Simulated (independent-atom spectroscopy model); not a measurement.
**X-ray reflectivity of Sc / Be / InP**

Simulated: specular X-ray reflectivity by Parratt recursion with Névot-Croce roughness and Henke factors; no beam divergence or background; θ is the grazing angle of incidence, not 2θ. Photon energy 10000 eV; layers from the top.

```csv
layer,density (g/cm³),thickness (nm),roughness of its top (nm)
Sc,2.76,17.3,0.79
Be,1.64,38.8,0.67
InP,4.81,substrate,0.93
```

(θ (°), log₁₀ R): (0.060, -0.02), (0.070, -0.02), (0.080, -0.02), (0.090, -0.02), (0.100, -0.03), (0.110, -0.03), (0.120, -0.04), (0.130, -0.04), (0.140, -0.05), (0.150, -0.08), (0.160, -0.05), (0.170, -0.08), (0.180, -0.14), (0.190, -1.43), (0.200, -0.09), (0.210, -0.13), (0.220, -0.26), (0.230, -0.81), (0.240, -0.44), (0.250, -0.51), (0.260, -0.81), (0.270, -1.43), (0.280, -1.53), (0.290, -1.23), (0.300, -1.25), (0.310, -1.60), (0.320, -2.85), (0.330, -2.11), (0.340, -1.53), (0.350, -1.39), (0.360, -1.49), (0.370, -1.84), (0.380, -2.75), (0.390, -2.85), (0.400, -2.11), (0.410, -1.94), (0.420, -2.03), (0.430, -2.40), (0.440, -3.17), (0.450, -2.96), (0.460, -2.51), (0.470, -2.43), (0.480, -2.64), (0.490, -3.38), (0.500, -3.83), (0.510, -2.76), (0.520, -2.44), (0.530, -2.39), (0.540, -2.53), (0.550, -2.94)

The reflectivity stays below one half from 0.23° on. Away from its ends the grid shows 8 minima deeper than 0.02 in log₁₀ R, and log₁₀ R is -2.9 at 0.55°.
